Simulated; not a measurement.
Input, command and steps of a relaxation.

```yaml
crystal:
  lattice:
    - [7.6274258181, 0.0, 0.0]
    - [-3.8137129091, 6.605544524, 0.0]
    - [0.0, 0.0, 6.5165041181]
  atoms:
    - { symbol: Li, position: [0.3333333333, 0.6666666667, 0.75] }
    - { symbol: Li, position: [0.6666666667, 0.3333333333, 0.25] }
    - { symbol: Sc, position: [0.0, 0.0, 0.5] }
    - { symbol: Sc, position: [0.0, 0.0, 0.0] }
    - { symbol: I, position: [0.146, 0.2919999999, 0.25] }
    - { symbol: I, position: [0.854, 0.146, 0.75] }
    - { symbol: I, position: [0.854, 0.7080000001, 0.75] }
    - { symbol: I, position: [0.146, 0.854, 0.25] }
    - { symbol: I, position: [0.7080000001, 0.854, 0.25] }
    - { symbol: I, position: [0.2919999999, 0.146, 0.75] }
basis:
  ecutwfc: 420
kpoints:
  mp_grid: { grid: [3, 3, 4] }
hamiltonian:
  xc: pbe
scf:
  occupations: { method: gaussian, width: 0.1 }
  lower_state_search: "off"
output:
  forces: true
  stress: true
  eigenvalues: true
relax:
  adjacent_minimum: "off"
  f_tol: 0.04
  max_steps: 70
  cell: { stress_tol: 0.4 }
```

```bash
dft run input.yaml --threads 1 --pin off --max-ram 2560MiB --backend cpu --events-out ev --progress --plain --runs-dir out
```

These are results of an electronic-structure code, DFT PBE, scalar-relativistic, plane waves, PAW, not measurements.

Of 6 frames 6 are shown, positions in Å and forces in eV/Å; the SCF threshold varies from step to step. The basis is chosen afresh for the last frame, the zero of the energies, and at times for earlier ones too; energy and pressure step there, also at an unchanged geometry.

```xyz
10
Lattice="7.6274 0.0000 0.0000 -3.8137 6.6055 0.0000 0.0000 0.0000 6.5165" Properties=species:S:1:pos:R:3:forces:R:3 pbc="T T T" step=1 free_energy_over_end_meV_per_atom=760.96 pressure_GPa=17.73
Li    0.0000    4.4037    4.8874    0.0000    0.0000    0.0000
Li    3.8137    2.2018    1.6291    0.0000    0.0000    0.0000
Sc    0.0000    0.0000    3.2583    0.0000    0.0000    0.0000
Sc    0.0000    0.0000    0.0000    0.0000    0.0000    0.0000
I     0.0000    1.9288    1.6291    0.0000    6.4408    0.0000
I     5.9570    0.9644    4.8874   -5.5779    3.2204    0.0000
I     3.8137    4.6767    4.8874    0.0000   -6.4408    0.0000
I    -2.1433    5.6411    1.6291    5.5779   -3.2204    0.0000
I     2.1433    5.6411    1.6291   -5.5779   -3.2204    0.0000
I     1.6704    0.9644    4.8874    5.5779    3.2204    0.0000
10
Lattice="7.7931 0.0000 0.0000 -3.8966 6.7490 0.0000 0.0000 0.0000 6.6489" Properties=species:S:1:pos:R:3:forces:R:3 pbc="T T T" step=2 free_energy_over_end_meV_per_atom=138.87 pressure_GPa=5.86
Li    0.0000    4.4994    4.9867    0.0000    0.0000    0.0000
Li    3.8966    2.2497    1.6622    0.0000    0.0000    0.0000
Sc    0.0000    0.0000    3.3244    0.0000    0.0000    0.0000
Sc    0.0000    0.0000    0.0000    0.0000    0.0000    0.0000
I     0.0000    2.1699    1.6622    0.0000    2.0496    0.0000
I     5.9139    1.0850    4.9867   -1.7750    1.0248    0.0000
I     3.8966    4.5791    4.9867    0.0000   -2.0496    0.0000
I    -2.0174    5.6641    1.6622    1.7750   -1.0248    0.0000
I     2.0174    5.6641    1.6622   -1.7750   -1.0248    0.0000
I     1.8792    1.0850    4.9867    1.7750    1.0248    0.0000
10
Lattice="8.0680 0.0000 0.0000 -4.0340 6.9871 0.0000 0.0000 0.0000 6.6432" Properties=species:S:1:pos:R:3:forces:R:3 pbc="T T T" step=3 free_energy_over_end_meV_per_atom=25.42 pressure_GPa=1.91
Li    0.0000    4.6580    4.9824    0.0000    0.0000    0.0000
Li    4.0340    2.3290    1.6608    0.0000    0.0000    0.0000
Sc    0.0000    0.0000    3.3216    0.0000    0.0000    0.0000
Sc    0.0000    0.0000    0.0000    0.0000    0.0000    0.0000
I     0.0000    2.3117    1.6608    0.0000    0.7631    0.0000
I     6.0660    1.1558    4.9824   -0.6608    0.3815    0.0000
I     4.0340    4.6754    4.9824    0.0000   -0.7631    0.0000
I    -2.0320    5.8312    1.6608    0.6608   -0.3815    0.0000
I     2.0320    5.8312    1.6608   -0.6608   -0.3815    0.0000
I     2.0020    1.1558    4.9824    0.6608    0.3815    0.0000
10
Lattice="8.1410 0.0000 0.0000 -4.0705 7.0503 0.0000 0.0000 0.0000 6.5454" Properties=species:S:1:pos:R:3:forces:R:3 pbc="T T T" step=4 free_energy_over_end_meV_per_atom=2.18 pressure_GPa=0.56
Li    0.0000    4.7002    4.9090    0.0000    0.0000    0.0000
Li    4.0705    2.3501    1.6363    0.0000    0.0000    0.0000
Sc    0.0000    0.0000    3.2727    0.0000    0.0000    0.0000
Sc    0.0000    0.0000    0.0000    0.0000    0.0000    0.0000
I     0.0000    2.4120    1.6363    0.0000    0.1513    0.0000
I     6.0521    1.2060    4.9090   -0.1310    0.0756    0.0000
I     4.0705    4.6383    4.9090    0.0000   -0.1513    0.0000
I    -1.9816    5.8443    1.6363    0.1310   -0.0756    0.0000
I     1.9816    5.8443    1.6363   -0.1310   -0.0756    0.0000
I     2.0889    1.2060    4.9090    0.1310    0.0756    0.0000
10
Lattice="8.2419 0.0000 0.0000 -4.1209 7.1377 0.0000 0.0000 0.0000 6.5414" Properties=species:S:1:pos:R:3:forces:R:3 pbc="T T T" step=5 free_energy_over_end_meV_per_atom=0.53 pressure_GPa=-0.03
Li    0.0000    4.7584    4.9061    0.0000    0.0000    0.0000
Li    4.1209    2.3792    1.6354    0.0000    0.0000    0.0000
Sc    0.0000    0.0000    3.2707    0.0000    0.0000    0.0000
Sc    0.0000    0.0000    0.0000    0.0000    0.0000    0.0000
I     0.0000    2.4425    1.6354    0.0000    0.0273    0.0000
I     6.1266    1.2212    4.9061   -0.0236    0.0136    0.0000
I     4.1209    4.6952    4.9061    0.0000   -0.0273    0.0000
I    -2.0057    5.9164    1.6354    0.0236   -0.0136    0.0000
I     2.0057    5.9164    1.6354   -0.0236   -0.0136    0.0000
I     2.1152    1.2212    4.9061    0.0236    0.0136    0.0000
10
Lattice="8.2419 0.0000 0.0000 -4.1209 7.1377 0.0000 0.0000 0.0000 6.5414" Properties=species:S:1:pos:R:3:forces:R:3 pbc="T T T" step=6 free_energy_over_end_meV_per_atom=0.00 pressure_GPa=-0.02
Li    0.0000    4.7584    4.9061    0.0000    0.0000    0.0000
Li    4.1209    2.3792    1.6354    0.0000    0.0000    0.0000
Sc    0.0000    0.0000    3.2707    0.0000    0.0000    0.0000
Sc    0.0000    0.0000    0.0000    0.0000    0.0000    0.0000
I     0.0000    2.4425    1.6354    0.0000    0.0272    0.0000
I     6.1266    1.2212    4.9061   -0.0235    0.0136    0.0000
I     4.1209    4.6952    4.9061    0.0000   -0.0272    0.0000
I    -2.0057    5.9164    1.6354    0.0235   -0.0136    0.0000
I     2.0057    5.9164    1.6354   -0.0235   -0.0136    0.0000
I     2.1152    1.2212    4.9061    0.0235    0.0136    0.0000
```

The start puts this composition into another compound's structure type, which needn't suit it. At the end the space group is P6_3/mmc (tolerance 0.05 Å).

It took 100 s on 1 thread of Arm Neoverse V2, on a shared host, peak memory 0.71 GiB.

The k mesh is coarse.